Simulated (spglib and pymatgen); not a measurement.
BaSn2: one structure

This cell was written in a non-standard basis with a shifted origin.

```
BaSn2
1.0
   -0.23910     4.05252     2.39586
   -5.87522     3.78547     2.28509
   -5.48728    -4.36951     2.20607
Ba Sn
1 2
Direct
  0.31456   0.42486   0.15016
  0.91625   0.48984   0.48349
  0.71287   0.35988   0.81683
```

**Question.** Determine the space group and list the independent atoms.

**Answer.** Trigonal, point group -3m, Pearson symbol hP3; the primitive cell holds 3 atoms. Sites, in one of the equivalent choices of origin:

Space group P-3m1 (No. 164); a = b = 4.7138 Å, c = 5.6435 Å, α = β = 90.00°, γ = 120.00°

```tsv
atom	site	symmetry	x	y	z
Ba	1b	-3m.	0.0000	0.0000	0.5000
Sn	2d	3m.	0.3333	0.6667	0.1017
```

The structure is the DFT-relaxed one (GGA, GGA+U or r2SCAN) of Materials Project entry mp-567510. Analysis: spglib and pymatgen, 0.01 Å.
